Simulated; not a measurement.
**Settings compared: Ca₃Sb₂Ir₃**

input.yaml:

```yaml
crystal:
  lattice:
    - [5.754068, 0.0, 0.0]
    - [-2.877034, 4.983174, 0.0]
    - [-2.877034, 1.661058, 6.65954]
  atoms:
    - { symbol: Ca, position: [0.5, 0.5, 0.5] }
    - { symbol: Ir, position: [0.5, 0.0, 0.0] }
    - { symbol: Ir, position: [0.0, 0.5, 0.0] }
    - { symbol: Ir, position: [0.5, 0.5, 0.0] }
    - { symbol: Sb, position: [0.2423, 0.7577, 0.7269] }
    - { symbol: Sb, position: [0.7577, 0.2423, 0.2731] }
    - { symbol: Ca, position: [0.0807, 0.9193, 0.2421] }
    - { symbol: Ca, position: [0.9193, 0.0807, 0.7579] }
  symmetry: { tolerance: 0.0003 }
kpoints:
  mp_grid: { grid: [4, 4, 4], shift: [0, 0, 0] }
magnetization:
  spin_polarized: false
scf:
  occupations: { method: fermi_dirac, width: 0.0824 }
hamiltonian:
  pseudopotentials: { kind: paw }
  xc: pbe
basis:
  ecutwfc: 420
output:
  forces: true
  stress: true
  eigenvalues: true
```

Run with:

```bash
dft run input.yaml --threads 1 --pin off --max-ram 2560MiB --backend cpu --events-out ev --progress --plain --runs-dir out
```

Origin of the cell: a known structure type with other elements, at an estimated volume, so it need not be a known compound.

Output of this run (shortened):

```
SCF iter   1: F=—  HF=-54228.096699 eV  Δρ=4.69e-3  dr2=2.40e-2
SCF iter   2: F=—  HF=-54228.097046 eV  Δρ=2.56e-3  dr2=1.20e-2
SCF iter   3: F=—  HF=-54228.095447 eV  Δρ=7.93e-4  dr2=1.63e-3
SCF iter   4: F=—  HF=-54228.095310 eV  Δρ=2.38e-4  dr2=2.37e-4
SCF iter   5: F=—  HF=-54228.095303 eV  Δρ=7.91e-5  dr2=2.97e-5
SCF iter   6: F=—  HF=-54228.095370 eV  Δρ=2.94e-5  dr2=5.14e-6
SCF iter   7: F=—  HF=-54228.095370 eV  Δρ=1.12e-5  dr2=8.27e-7
SCF iter   8: F=-54228.095369 eV  HF=-54228.095369 eV  Δρ=3.74e-6  dr2=8.12e-8
SCF 1 converged in 8 iterations: F = -54228.095369 eV  dr2 = 8.12e-8
SCF converged after 8 iterations
Free energy (F): -54228.095369 eV
Harris-Foulkes:  -54228.095369 eV  (|F-HF|=6.92e-8)
Internal energy: -54227.962793 eV  (E = F + TS)
E sigma→0 (E₀):  -54228.029081 eV
Entropy (-TS):   -0.132577 eV (-16.572 meV/atom)
Fermi energy:    12.123208 eV
--- Per-component energies (eV) ---
  E_band       = -1443.516360
  E_kinetic    = 3128.538822
  E_local      = -12790.818344  (includes V_loc(G=0)·N_el)
  E_nonlocal   = 1142.703286
  E_hartree    = 5288.548648
  E_xc         = -1494.473417
  E_vxc        = -1609.028131  (∫ρ·V_xc dr)
  E_paw        = -39404.241834  (= ΣΔE_a)
  E_vpaw       = -1892.034786  (= ΣTr[D̂ρ^β])
  E_aug_tail   = 0.000176  (compensation charges beyond the density's cutoff)
  E_ewald      = -10098.220130
  E_smearing   = -0.132577  (= −TS)
  Σ components = -54228.095369   (vs F -54228.095369, Δ=0.00e0)
--- Forces (eV/Å), atoms counted from 1 ---
  atom   1  Ca     0.000000     0.000000     0.000000
  atom   2  Ir     0.000000     0.000000     0.000000
  atom   3  Ir    -0.000000     0.000000     0.000000
  atom   4  Ir     0.000000    -0.000000     0.000000
  atom   5  Sb     0.000000     0.000000    -4.942583
  atom   6  Sb    -0.000000    -0.000000     4.942583
  atom   7  Ca     0.000000     0.000000    -0.594391
  atom   8  Ca    -0.000000    -0.000000     0.594391
  max |Σ_I F_I| component: 9.25e-18 eV/Å
--- Stress (GPa, compression-positive) ---
        0.948684      -0.000000      -0.000000
       -0.000000       0.948684      -0.000000
       -0.000000      -0.000000       8.897815
  P = ⅓ Tr σ = 3.5984 GPa (35.984 kbar)
```

The same input was run again with these changes:

1. `kpoints.mp_grid.grid` [4, 4, 4] → [2, 2, 2]; `kpoints.mp_grid.shift` [0, 0, 0] → [0.5, 0.5, 0.5]
2. `scf.mixing.algorithm` default → broyden; `scf.mixing.beta` default → 0.3; `scf.mixing.ndim` default → 4; `scf.initial_density.chi_scale` default → 0.0
3. `basis.ecutwfc` 420 → "500 eV"
4. `magnetization` { spin_polarized: false } → { spin_polarized: true, initial_magnetization: 40 }; `scf.max_iter` default → 50; typed moments: none

| run | end | SCF iterations | P (GPa) | max force component (eV/Å) | moment (μB) | ΔE(σ→0) (meV/atom) |
| --- | --- | --- | --- | --- | --- | --- |
| base | converged | 8 | 3.60 | 4.943 | – | 0 |
| 1 | converged | 8 | 3.55 | 5.086 | – | -9.27 |
| 2 | converged | 14 | 3.60 | 4.943 | – | 0.00 |
| 3 | converged | 8 | 3.60 | 4.941 | – | -1.53 |
| 4 | converged | 14 | 3.60 | 4.943 | 0.00 | 0.00 |

Energies are compared only where functional, datasets, charge and starting cell are the same.

Not properties of the system: run 1 (too coarse or loose: `kpoints.mp_grid.grid` = [2, 2, 2]).

Caveats of the base run: no moments, though an odd count or open d shells may carry them; no spin-orbit coupling, though heavy elements are present; the k mesh is coarse if the cell is a metal.

Run 1: the k mesh keeps only part of the crystal's symmetry.
Run 4: a starting moment was lost; typed moments were cut to what the open shells hold.

The base run took 9.8 s on 1 thread of Arm Neoverse V1, with other jobs on the host, peak memory 0.49 GiB, from the program's own first density.
